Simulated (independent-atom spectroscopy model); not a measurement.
Calculated for a thin film: kinematic factor at the mean atomic weight, Rutherford cross section in the laboratory frame with L'Ecuyer screening, area = atoms × cross section. Energy loss, isotope splitting and nuclear resonances are left out, resolution is ideal, and atoms about as light as the ion give no peak. Conditions: 1.5 MeV ⁴He ions, scattering angle 165°.

Problem. Which composition gives this spectrum?

```csv
energy (keV),relative intensity
325,0.63
1287,100.0
1359,69.2
```

In this model the signal per atom, relative to the largest, is 0.00453 for the peak at 325, 0.482 for the peak at 1287, 1.00 for the peak at 1359.

A. TbBRh₃
B. TbB₂Rh₃
C. TbB₄Rh₄
D. Tb₂B₆Rh₉

Solution. B. Assignments: 325 B, 1287 Rh, 1359 Tb. Intensity over signal per atom gives B 0.63/0.00453 ≈ 140, Rh 100.0/0.482 ≈ 210, Tb 69.2/1.00 ≈ 69, in the ratio 2 : 3 : 1.
